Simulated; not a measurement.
MoS2 at a changed volume: Field gradients at the nuclei

The cell is a COD entry, relaxed with PBE at fixed cell and then changed (volume scaled by 0.94, ions relaxed).

```xyz
6
Lattice="3.0759 0.0000 0.0000 -1.5380 2.6638 0.0000 0.0000 0.0000 12.2742" Properties=species:S:1:pos:R:3 pbc="T T T"
Mo    0.0000    1.7759    3.0686
Mo    1.5380    0.8879    9.2057
S     0.0000    1.7759    7.6132
S     1.5380    0.8879    1.4761
S     0.0000    1.7759   10.7981
S     1.5380    0.8879    4.6610
```

Sites (sets of like atoms) are named by element and the number of their first atom in this list.

Computed with an electronic-structure code: DFT, PBE, plane waves and PAW, scalar-relativistic, collinear spin, 420 eV cutoff, Γ-centred 16×16×4 k-points, Fermi–Dirac smearing 0.02 eV. Start moments as typed (μB): 2 on each Mo, none on the rest.

V_zz is the principal component of the electric field gradient with the largest magnitude, η = (V_xx − V_yy)/V_zz and C_Q = eQV_zz/h.

95Mo: I = 5/2, Q = -22.00 mb; 33S: I = 3/2, Q = -69.40 mb. Quadrupole moments are those of Pyykkö's year-2017 table.

| site | atoms (order as listed) | first shell | V_zz (10²¹ V/m²) | η | C_Q (MHz) |
| --- | --- | --- | --- | --- | --- |
| Mo | 1, 2 | 6 S at 2.39 Å | -6.26 | 0.00 | 3.33 |
| S | 3, 4, 5, 6 | 3 Mo at 2.39 Å | -4.73 | 0.00 | 7.94 |

An axis of threefold or higher order runs through Mo and S, so V_zz lies along it and η is zero.

Without spin–orbit coupling (the program notes it for Mo) the gradients can shift by some per cent, and by up to a factor of two, as the program warns. At this changed cell the PBE pressure is 9 GPa. The start moments die out, and the run ends without spin.

The run behind this (6 atoms in its input) needed 33 s of wall time on one thread of AMD EPYC 9R45 (Zen 5), with a peak memory of 0.86 GiB. Command: `dft run input.yaml --threads 1 --pin off --max-ram 3072MiB --backend cpu --events-out ev --progress --plain --runs-dir out`. The host was shared with other jobs. The program was a development build.
